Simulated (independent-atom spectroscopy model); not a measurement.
Li₄Co₂OF₇: electron backscattering and penetration

Material: Li₄Co₂OF₇, density 3.237 g/cm³ (from a DFT-relaxed cell). Monte Carlo simulation with 6000 electron tracks, free-atom Dirac elastic cross sections and the Joy-Luo stopping power; no straggling, secondaries or channelling.

Input settings:

```yaml
task: "sem"
elements: ["Li", "Co", "O", "F"]
counts: [4, 2, 1, 7]
density: 3.237   # g/cm^3
beam_energy: [3, 7, 25]   # keV
tilt: 70   # deg
```

Beam tilt 70° from the normal.

| beam (keV) | backscatter coefficient | mean exit energy / beam energy | depth holding 99 % of tracks (nm) | median deposition depth (nm) | radius holding 90 % of exits (nm) |
| --- | --- | --- | --- | --- | --- |
| 3 | 0.46 | 0.73 | 98 | 22 | 73 |
| 7 | 0.47 | 0.75 | 390 | 93 | 290 |
| 25 | 0.48 | 0.77 | 3500 | 870 | 2500 |

Run: 0.58 s of CPU time on 1 thread of Intel(R) Xeon(R) Processor @ 2.60GHz (shared host), peak memory 0.87 GiB.
